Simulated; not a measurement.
MgO:
```xyz
2
Lattice="0.0000 2.1009 2.1009 2.1009 0.0000 2.1009 2.1009 2.1009 0.0000" Properties=species:S:1:pos:R:3 pbc="T T T"
O      0.0000     0.0000     0.0000
Mg     2.1009     2.1009     2.1009
```

Relaxed with HSE06.

Give charges and volumes of the independent atoms from Bader basins, plane-wave PAW HSE06.



| atom | Bader charge (e) | Bader volume (Å³) |
|---|---|---|
| O1 | -1.74 | 14.1 |
| Mg2 | +1.74 | 4.4 |

Space group Fm-3m (rock salt). The cell was relaxed with HSE06 under the symmetry of its start.

Potentials: the later of the program's two PAW sets.
